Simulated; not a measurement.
Relaxed CrCuO2 (delafossite type, space group R-3m):

```xyz
4
Lattice="1.4819 0.8556 5.6401 -1.4819 0.8556 5.6401 0.0000 -1.7111 5.6401" Properties=species:S:1:pos:R:3 pbc="T T T"
Cu     0.0000     0.0000     0.0000
Cr     0.0000     0.0000     8.4602
O      0.0000     0.0000     1.8295
O      0.0000     0.0000    15.0910
```

Scan: atom 3 (O, nearest neighbour Cu at 1.829 Å; its periodic images, 3.0 Å or more away, move with it) is displaced along Cartesian x, direction (1.000, 0.000, 0.000) in Cartesian axes, by s. The other atoms stay.

Computed with PBEsol (plane waves to 420 eV, PAW, scalar-relativistic). k mesh 10×10×10 (Γ-centred), Fermi-Dirac smearing 0.05 eV. F∥ is the force on the atom along that direction. CrCuO2 is run spin-polarised and with no Hubbard U. CrCuO2 was relaxed with its symmetry unable to fall. Relaxed CrCuO2 ends ferromagnetic. Other magnetic orders were not checked, so this need not be the ground state.

```json
[
 {"s (Å)": "-0.550", "F∥ (eV/Å)": "6.324"},
 {"s (Å)": "-0.440", "F∥ (eV/Å)": "5.131"},
 {"s (Å)": "-0.330", "F∥ (eV/Å)": "3.793"},
 {"s (Å)": "-0.220", "F∥ (eV/Å)": "2.471"},
 {"s (Å)": "-0.110", "F∥ (eV/Å)": "1.212"},
 {"s (Å)": "0.000", "F∥ (eV/Å)": "0.000"},
 {"s (Å)": "0.110", "F∥ (eV/Å)": "-1.212"},
 {"s (Å)": "0.220", "F∥ (eV/Å)": "-2.471"},
 {"s (Å)": "0.330", "F∥ (eV/Å)": "-3.793"},
 {"s (Å)": "0.440", "F∥ (eV/Å)": "-5.131"},
 {"s (Å)": "0.550", "F∥ (eV/Å)": "-6.324"}
]
```

Q: What is the force constant k = d²E/ds² of this move at s = 0?

A: 11.0 eV/Å². The forces along the line at the two nearest points give (1.212 − (-1.212)) / (2·0.110) = 11.02 eV/Å²; the next pair corrects for the finite step.

(A displaced cell: forces are minus the slopes of the energy, force constants its curvatures, and phonons follow from these.)
